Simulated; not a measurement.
TiTe2:
```
CELL_PARAMETERS angstrom
      3.79289     0.00000     0.00000
     -1.89645     3.28474     0.00000
      0.00000     0.00000     6.64684
ATOMIC_POSITIONS crystal
  Ti 0.00000 0.00000 0.00000
  Te 0.33333 0.66667 0.25449
  Te 0.66667 0.33333 0.74551
```

Relaxed with r²SCAN+D4 (plane waves, PAW). Indices refer to the conventional cell of P-3m1, a = b = 3.7929 Å, c = 6.6468 Å, α = β = 90.00°, γ = 120.00°.

**Question.** Simulate the powder diffraction pattern (Co Kα, λ = 1.79026 Å; lines above 1 %) up to 2θ = 90°.

**Answer.** Simulated powder pattern, Co Kα, λ = 1.79026 Å (kinematic, ideal powder, no thermal factors, no anomalous dispersion; the 30 strongest lines at most, above 1 %, up to 2θ = 90°):

```
2θ (°)  d (Å)  I/Imax (%)                    hkl
------  -----  ----------  ---------------------
15.48   6.647         4.8                 (0001)
31.25   3.323          19                 (0002)
31.63   3.285         7.8             (1 0 -1 0)
35.39   2.945         100  (0 1 -1 1)+(1 0 -1 1)
45.06   2.336          31  (1 0 -1 2)+(0 1 -1 2)
56.33   1.896          24             (1 1 -2 0)
58.33   1.837          23  (1 0 -1 3)+(0 1 -1 3)
65.19   1.662         5.1                 (0004)
65.84   1.647          14             (1 1 -2 2)
66.05   1.642         1.1             (2 0 -2 0)
68.31   1.594          15  (2 0 -2 1)+(0 2 -2 1)
74.27   1.483         1.7  (1 0 -1 4)+(0 1 -1 4)
74.88   1.472         6.9  (0 2 -2 2)+(2 0 -2 2)
85.44   1.319         8.3  (0 2 -2 3)+(2 0 -2 3)
```

The cell was relaxed with r²SCAN+D4 under the symmetry of its start. The run is not spin-polarised. Scalar-relativistic: spin–orbit coupling is off unless named, which matters more the heavier the elements.

Potentials: the later of the program's two PAW sets.
